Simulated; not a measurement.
Each is relaxed and computed with r²SCAN in a plane-wave PAW code. Which is the only metal?
A. AlGa3As4, P-4m2 (Pearson symbol tP8)
B. BAs, P-6m2 (B on 1a, As on 1f)
C. BN, zinc blende
D. BP, Pm-3n (B on 6d, P on 6c)

B, BAs, P-6m2 (B on 1a, As on 1f). BAs: metal; BN: gap 4.99 eV (indirect); BP: gap 0.64 eV (indirect); AlGa3As4: gap 1.29 eV (direct). Constructed cells (a structure type filled with these elements, in neither database checked): BAs, P-6m2 (B on 1a, As on 1f). Typed or built starts, not in the databases checked: BP, Pm-3n (B on 6d, P on 6c); AlGa3As4, P-4m2 (Pearson symbol tP8). Not the usual ambient phase: BN, zinc blende (ordinary BN is layered and hexagonal); BAs, P-6m2 (B on 1a, As on 1f); BP, Pm-3n (B on 6d, P on 6c). All cells were relaxed under the symmetry of their starts (and spin orders); stability against distortions was not tested throughout. Spin–orbit coupling is left out wherever it is not named.

Potentials: the earlier of the program's two PAW sets. The files were generated under PBE; for other functionals the program regenerates the frozen cores, and for LDA and PBEsol the local potential too.
